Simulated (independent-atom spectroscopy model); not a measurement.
Cr₅Se₈: neutron scattering length density

Material: Cr₅Se₈, density 5.564 g/cm³ (from a DFT-relaxed cell). Computed from tabulated neutron scattering lengths and cross sections; absorption goes as the wavelength, and magnetic scattering is left out.

Wavelength 4 Å.

- Scattering length density: 3.08 × 10⁻⁶ Å⁻²
- Critical q: 0.0124 Å⁻¹
- Absorption coefficient: 0.910 cm⁻¹
- Incoherent coefficient: 0.0440 cm⁻¹
- N × coherent cross section (no crystal structure): 0.271 cm⁻¹
- 1/e length, absorption and incoherent: 10.5 mm
- X-ray scattering length density at Cu Kα (rₑNΣf₁, Henke): 40.8 × 10⁻⁶ Å⁻²
